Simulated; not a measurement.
A starting guess for Ta₂GeN:

```yaml
crystal:
  lattice:
    - [2.94710, 0.00000, 0.00000]
    - [-1.47355, 2.55226, 0.00000]
    - [0.00000, 0.00000, 13.21042]
  atoms:
    - { symbol: Ge, position: [0.33333, 0.66667, 0.75000] }
    - { symbol: Ge, position: [0.66667, 0.33333, 0.25000] }
    - { symbol: Ta, position: [0.33333, 0.66667, 0.08600] }
    - { symbol: Ta, position: [0.66667, 0.33333, 0.58600] }
    - { symbol: Ta, position: [0.66667, 0.33333, 0.91400] }
    - { symbol: Ta, position: [0.33333, 0.66667, 0.41400] }
    - { symbol: N, position: [0.00000, 0.00000, 0.00000] }
    - { symbol: N, position: [0.00000, 0.00000, 0.50000] }
```

**Question.** What pressure and largest force component does PBE in a plane-wave PAW code find here?

**Answer.** 44.6 GPa and 3.79 eV/Å.

**Question.** Cell and atoms are relaxed under the start's symmetry. What changes?

**Answer.** The volume grows by 13.8 % and the energy changes by -336 meV/atom; space group P6_3/mmc. Structure at the end of this first relaxation, on a coarse k-mesh:
```yaml
crystal:
  lattice:
    - [3.26611, 0.00000, 0.00000]
    - [-1.63305, 2.82853, 0.00000]
    - [0.00000, 0.00000, 12.23554]
  atoms:
    - { symbol: Ge, position: [0.33333, 0.66667, 0.75000] }
    - { symbol: Ge, position: [0.66667, 0.33333, 0.25000] }
    - { symbol: Ta, position: [0.33333, 0.66667, 0.09209] }
    - { symbol: Ta, position: [0.66667, 0.33333, 0.59209] }
    - { symbol: Ta, position: [0.66667, 0.33333, 0.90791] }
    - { symbol: Ta, position: [0.33333, 0.66667, 0.40791] }
    - { symbol: N, position: [0.00000, 0.00000, 0.00000] }
    - { symbol: N, position: [0.00000, 0.00000, 0.50000] }
```

The start of the workflow was typed in or built on a structure type; neither database checked (COD, Materials Project) lists it. Whether it is the stable phase at ambient conditions was not checked. Symmetry was held in the PBE relaxation; its stability against distortions is not shown here. No spin polarisation was allowed. Scalar-relativistic: spin–orbit coupling is off unless named, which matters more the heavier the elements.

Potentials: the earlier of the program's two PAW sets.
